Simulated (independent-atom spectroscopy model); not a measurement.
Calculated for a thin film: kinematic factor at the mean atomic weight, Rutherford cross section in the laboratory frame with L'Ecuyer screening, area = atoms × cross section. Energy loss, isotope splitting and nuclear resonances are left out, resolution is ideal, and atoms about as light as the ion give no peak. Conditions: 1 MeV ⁴He ions, scattering angle 120°.

Problem. Which composition gives this spectrum?

```csv
energy (keV),relative intensity
847,73.7
927,100.0
```

In this model the signal per atom, relative to the largest, is 0.246 for the peak at 847, 1.00 for the peak at 927.

A. Tb₃Ge₅
B. Tb₅Ge₃
C. TbGe₃
D. Tb₃Ge₄

Solution. C. Assignments: 847 Ge, 927 Tb. Intensity over signal per atom gives Ge 73.7/0.246 ≈ 300, Tb 100.0/1.00 ≈ 100, in the ratio 3 : 1.
